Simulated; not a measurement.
W₂CO₂:
```
CELL_PARAMETERS angstrom
      3.10972     0.00000     0.00000
     -1.55486     2.69310     0.00000
      0.00000     0.00000    35.00000
ATOMIC_POSITIONS crystal
  O  0.33333 0.66667 0.43592
  W  0.66667 0.33333 0.46839
  C  0.00000 0.00000 0.50000
  W  0.33333 0.66667 0.53161
  O  0.66667 0.33333 0.56408
```
The layer is periodic in x and y and isolated along z.

In-plane strain on the PBE-relaxed layer, atoms relaxed; plane-wave PAW PBE. Strained cells keep their symmetry and size, so buckling under compression is not allowed; words on stability below refer to the unstrained layer.

```csv
strain x / y (%),ΔE (meV/atom),tension xx (N/m),tension yy (N/m),thickness (Å),work function (eV)
-4 / -4,71.4,-18.07,-18.07,4.68,5.78
-2 / -2,17.3,-8.64,-8.64,4.57,5.79
-1 / 0,1.4,-2.71,-1.39,4.51,5.86
0 / 0,0.0,0.01,0.01,4.49,5.87
1 / 0,1.1,2.02,1.58,4.46,5.89
2 / 2,(withheld),(withheld),(withheld),(withheld),(withheld)
4 / 4,(withheld),(withheld),(withheld),(withheld),(withheld)
```

Fill in the missing entries.


- 4 / 4, ΔE (meV/atom): 59.5
- 4 / 4, tension xx (N/m): 13.26
- 4 / 4, tension yy (N/m): 13.26
- 4 / 4, thickness (Å): 4.32
- 4 / 4, work function (eV): 6.06
- 2 / 2, ΔE (meV/atom): 15.4
- 2 / 2, tension xx (N/m): 7.03
- 2 / 2, tension yy (N/m): 7.03
- 2 / 2, thickness (Å): 4.40
- 2 / 2, work function (eV): 5.94

Space group P-3m1 (M2XT2 MXene (fcc sites)-type). The layer was typed in or built on a layer type; whether it exists free-standing was not checked. The PBE relaxation kept the symmetry of its start; its stability against distortions is not shown here. No spin polarisation was allowed. No Hubbard U is applied. Spin–orbit coupling is left out wherever it is not named.

Potentials: the later of the program's two PAW sets.
